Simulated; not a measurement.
Input file for the program:

Input:
```yaml
crystal:
  lattice:
    - [0.0, 3.9809276489, 4.3609968711]
    - [2.2860877225, 0.0, 4.3609968711]
    - [2.2860877225, 3.9809276489, 0.0]
  atoms:
    - { symbol: Si, position: [0.6640995995, 0.3359004005, 0.6640995995] }
    - { symbol: Si, position: [0.3359004005, 0.6640995995, 0.3359004005] }
    - { symbol: Si, position: [0.5859004005, 0.9140995995, 0.5859004005] }
    - { symbol: Si, position: [0.9140995995, 0.5859004005, 0.9140995995] }
    - { symbol: Mo, position: [0.0, 0.0, 0.0] }
    - { symbol: Mo, position: [0.25, 0.25, 0.25] }
kpoints:
  mp_grid: { grid: [11, 11, 11] }
  band_path:
    path:
      - [[0.0, 0.0, 0.0], [0.5, 0.0, 0.5], [1.0, 0.5, 0.5], [0.5, 0.5, 0.0], [0.0, 0.0, 0.0], [0.0, 0.4011432573, 0.4011432573]]  # Γ-Y-T-Z-Γ-Σ_0
      - [[1.0, 0.5988567427, 0.5988567427], [1.0, 0.5, 0.5]]  # U_0-T
      - [[0.5, 0.0, 0.5], [0.5, 0.2362559531, 0.7362559531]]  # Y-C_0
      - [[0.5, 0.7637440469, 0.2637440469], [0.5, 0.5, 0.0]]  # A_0-Z
      - [[0.0, 0.0, 0.0], [0.5, 0.5, 0.5]]  # Γ-L
    npoints: 12
basis: { xc_grid: 2 }
hamiltonian:
  xc: pbesol
  pseudopotentials: { paw: { folder: ./paw }, kind: paw }
scf:
  n_extra_bands: 12
  convergence: { dr2_threshold: 0.0000000001 }
  occupations: { method: gaussian, width: 0.05 }
checkpoint: { write: metal.run }
output:
  forces: true
  stress: true
  eigenvalues: true
  cutoff_correction: 700 eV
  dos:
    e_range: [-15.0, 12.0]
    de: 0.05
    nscf_kmesh: { grid: [17, 17, 17] }
    projected: { site_lists: { cell: [Mo, Si] } }
```

Output (shortened):

```
Pseudopotential: Si, paw, valence charge 4
Pseudopotential: Mo, paw, valence charge 14
Functional definition: PBEsol
Crystal: 6 atoms, lattice volume = 79.377 Å³
Basis set: ecut = 420 eV, 1549 PW (Γ), exchange–correlation on 80×72×64 points (8 copies of the dense FFT grid, shifted against one another)
Bands: 34, of which v1, the nominal top of the filled ones, is band 22 counted from 1 (21 counted from 0)
Symmetry: 8 space group operations
Space group: Fddd (ITA 70), of the structure as read, at distance tolerance 4.3e-5 Å
k-points: 216 of 1331
SCF iter   1: F=—  HF=-12286.474967 eV  |F-HF|=—  |Δ(HF+E_count)|=         —  Δρ=9.22e-2  dr2=1.02e1  ethr=3.10e-3  ⟨swp⟩=6.3  Hψ=35933  notcnv=0  defer=51
preconditioner: auto → Kerker (q_TF=auto, 2.473 Å⁻¹)
SCF iter   2: F=—  HF=-12284.772285 eV  |F-HF|=—  |Δ(HF+E_count)|=    1.70e0  Δρ=5.09e-2  dr2=2.91e0  ethr=3.10e-3  ⟨swp⟩=3.0  Hψ=14936  notcnv=0  defer=1153
SCF iter   3: F=—  HF=-12284.131449 eV  |F-HF|=—  |Δ(HF+E_count)|=   6.41e-1  Δρ=6.30e-3  dr2=1.76e-2  ethr=3.10e-3  ⟨swp⟩=3.3  Hψ=12233  notcnv=0  defer=1153
SCF iter   4: F=—  HF=-12284.128056 eV  |F-HF|=—  |Δ(HF+E_count)|=   3.39e-3  Δρ=1.44e-3  dr2=2.00e-3  ethr=4.00e-5  ⟨swp⟩=2.2  Hψ=14288  notcnv=0  defer=1214
SCF iter   5: F=—  HF=-12284.127593 eV  |F-HF|=—  |Δ(HF+E_count)|=   4.63e-4  Δρ=1.60e-4  dr2=2.40e-5  ethr=4.55e-6  ⟨swp⟩=2.9  Hψ=10290  notcnv=0  defer=1214
SCF iter   6: F=—  HF=-12284.127588 eV  |F-HF|=—  |Δ(HF+E_count)|=   5.19e-6  Δρ=2.42e-5  dr2=5.45e-7  ethr=5.46e-8  ⟨swp⟩=2.3  Hψ=8282  notcnv=0  defer=1214
SCF iter   7: F=—  HF=-12284.127587 eV  |F-HF|=—  |Δ(HF+E_count)|=   7.16e-7  Δρ=3.11e-6  dr2=6.07e-9  ethr=1.24e-9  ⟨swp⟩=2.2  Hψ=8135  notcnv=0  defer=1214
SCF iter   8: F=—  HF=-12284.127587 eV  |F-HF|=—  |Δ(HF+E_count)|=  8.00e-11  Δρ=5.58e-7  dr2=1.79e-10  ethr=1.38e-11  ⟨swp⟩=2.5  Hψ=10933  notcnv=0  defer=1214
SCF iter   9: F=-12284.127587 eV  HF=-12284.127587 eV  |F-HF|=3.64e-12  |Δ(HF+E_count)|=  3.27e-11  Δρ=7.78e-8  dr2=3.56e-12  ethr=1.00e-12  ⟨swp⟩=10.7  Hψ=33702  notcnv=0
SCF 1 converged in 9 iterations: F = -12284.127587 eV  dr2 = 3.56e-12
NSCF: frozen V_eff on 113 k-points
NSCF: frozen V_eff on 729 k-points
SCF converged after 9 iterations
Free energy (F): -12284.127587 eV
Harris-Foulkes:  -12284.127587 eV  (|F-HF|=3.64e-12)
Internal energy: -12284.126582 eV  (E = F + TS)
E sigma→0 (E₀):  -12284.127085 eV
Entropy (-TS):   -0.001006 eV (-0.168 meV/atom)
Estimated correction to a cutoff of 700 eV: -0.003898 eV
Fermi energy:    16.314380 eV
--- Per-component energies (eV) ---
  E_band       = -83.110978
  E_kinetic    = 1027.555881
  E_local      = -2240.880325  (includes V_loc(G=0)·N_el)
  E_nonlocal   = 390.314901
  E_hartree    = 855.815387
  E_xc         = -583.886051
  E_vxc        = -642.693452  (∫ρ·V_xc dr)
  E_paw        = -8300.338294  (= ΣΔE_a)
  E_vpaw       = -329.039035  (= ΣTr[D̂ρ^β])
  E_aug_tail   = 0.000240  (compensation charges beyond the density's cutoff)
  E_ewald      = -3433.253163
  E_core_change = 0.544843  (= ΣΔE_core)
  E_smearing   = -0.001006  (= −TS)
  E_closure    = 0.000000  (closes the sum)
  Σ components = -12284.127587   (vs F -12284.127587, Δ=0.00e0)
  [band-id]    e_kinetic+e_local+e_nonlocal+2·e_hartree+e_vxc+e_vpaw+e_augmentation_tail = -83.111015   (vs E_band -83.110978, Δ=-3.74e-5)
--- Forces (eV/Å), atoms counted from 1 ---
  atom   1  Si     0.00000000     0.00000247     0.00000000
  atom   2  Si     0.00000000    -0.00000247     0.00000000
  atom   3  Si     0.00000000    -0.00000247     0.00000000
  atom   4  Si     0.00000000     0.00000247     0.00000000
  atom   5  Mo     0.00000000     0.00000000     0.00000000
  atom   6  Mo     0.00000000     0.00000000     0.00000000
  max |Σ_I F_I| component: 3.47e-18 eV/Å
--- Stress (GPa, compression-positive) ---
        0.000918       0.000000       0.000000
        0.000000      -0.002106       0.000000
        0.000000       0.000000       0.001839
  P = ⅓ Tr σ = 0.0002 GPa (0.002 kbar)
--- Band table (eV; the first three rows and the last of 216) ---
  k-point 0: bands = ["-44.3232", "-44.2809", "-18.6847", "-18.5639", "-18.5572", "-18.5424", "-18.4545", "-18.3765", "2.5493", "7.5298", "9.6337", "9.7443", "9.9946", "10.8550", "11.4480", "12.0631", "12.2639", "13.0535", "13.8986", "14.0529", "14.1854", …
  k-point 1: bands = ["-44.3225", "-44.2815", "-18.6833", "-18.5656", "-18.5627", "-18.5383", "-18.4539", "-18.3780", "2.6517", "7.5233", "9.1294", "9.5271", "10.1316", "11.3278", "11.5544", "12.1483", "12.4025", "13.0629", "13.7257", "13.9092", "14.1079", …
  k-point 2: bands = ["-44.3206", "-44.2833", "-18.6794", "-18.5753", "-18.5686", "-18.5306", "-18.4530", "-18.3815", "2.9531", "7.4730", "8.3602", "9.2789", "10.2147", "11.5001", "11.9428", "12.3717", "12.9103", "13.0807", "13.3886", "13.7646", "14.0432", …
  k-point 215: bands = ["-44.3024", "-44.3015", "-18.6057", "-18.5906", "-18.5768", "-18.5633", "-18.4291", "-18.4289", "4.5227", "4.5294", "9.1645", "9.6573", "10.6076", "11.4090", "11.6069", "11.9564", "12.9306", "13.0627", "14.1208", "14.1583", "14.9542", …
```

Cost: around 2.2 core-minutes (rough) on shared cores.

The start of the workflow was typed in or built on a structure type; neither database checked (COD, Materials Project) lists it. It is not the phase usual at ambient conditions (space group No. 139). The cell was relaxed with PBEsol under the symmetry of its start; its stability against distortions is not shown here. The run is not spin-polarised. Scalar-relativistic: spin–orbit coupling is off unless named, which matters more the heavier the elements.

Potentials: the earlier of the program's two PAW sets. The files were generated under PBE; for other functionals the program regenerates the frozen cores, and for LDA and PBEsol the local potential too.

The program is a plane-wave DFT code.
